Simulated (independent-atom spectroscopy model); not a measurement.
Model calculation of the specular X-ray reflectivity by Parratt recursion with Névot-Croce roughness and Henke factors; no beam divergence or background; θ is the grazing angle of incidence, not 2θ. Photon energy 17479.3 eV (λ = 0.7093 Å).

Q: A film of IrO₂ lies on GaAs (density 5.32 g/cm³, roughness 0.37 nm). What thickness, density and surface roughness give this curve?

| θ (°) | log₁₀ R |
| --- | --- |
| 0.07 | -0.03 |
| 0.09 | -0.04 |
| 0.11 | -0.05 |
| 0.13 | -0.07 |
| 0.15 | -0.10 |
| 0.17 | -0.14 |
| 0.19 | -0.26 |
| 0.21 | -0.81 |
| 0.23 | -0.99 |
| 0.25 | -1.32 |
| 0.27 | -1.96 |
| 0.29 | -1.64 |
| 0.31 | -1.86 |
| 0.33 | -2.69 |
| 0.35 | -2.40 |
| 0.37 | -2.23 |
| 0.39 | -2.62 |
| 0.41 | -3.68 |
| 0.43 | -2.91 |
| 0.45 | -2.76 |
| 0.47 | -3.16 |
| 0.49 | -4.84 |
| 0.51 | -3.47 |
| 0.53 | -3.24 |
| 0.55 | -3.55 |
| 0.57 | -4.99 |
| 0.59 | -4.08 |
| 0.61 | -3.69 |
| 0.63 | -3.87 |
| 0.65 | -4.65 |
| 0.67 | -4.67 |
| 0.69 | -4.15 |
| 0.71 | -4.18 |
| 0.73 | -4.63 |
| 0.75 | -5.00 |
| 0.77 | -4.59 |
| 0.79 | -4.51 |
| 0.81 | -4.75 |
| 0.83 | -5.09 |
| 0.85 | -4.96 |

A: The curve was made with thickness 22.6 nm, density 10.53 g/cm³ and roughness 0.93 nm. In a fit the fringe spacing fixes the thickness, the fringe contrast, and the critical angle where the film's is the higher one, the density, and the decay at high angle the roughness. Three successive clear minima on this grid, from 0.67° to 0.83°, give λ/(2Δsin θ) ≈ 25 nm without a refraction correction.
